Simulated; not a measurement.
GaN (rock salt, Fm-3m), plane-wave PAW PBEsol: ε∞ = 8.22, cell volume 18.78 Å³. Infrared-active transverse modes:

| ω_TO (cm⁻¹) | oscillator strength S_xx (e²/amu) |
|---|---|
| 246.7 | 1.096 |

Q: Compute the static dielectric constant.

A: Each mode adds (4.921e7/V) S/ω²: 47.18. So ε0 = 55.4.

Q: What LO frequency does the Lyddane–Sachs–Teller relation give?

A: ω_LO = ω_TO √(ε0/ε∞) = 641 cm⁻¹.

This is a known high-pressure phase of the composition, computed here at zero pressure and temperature. The PBEsol relaxation kept the symmetry of its start; phonons on a q-mesh show no instability. Spin–orbit coupling is left out wherever it is not named.

Potentials: the later of the program's two PAW sets.
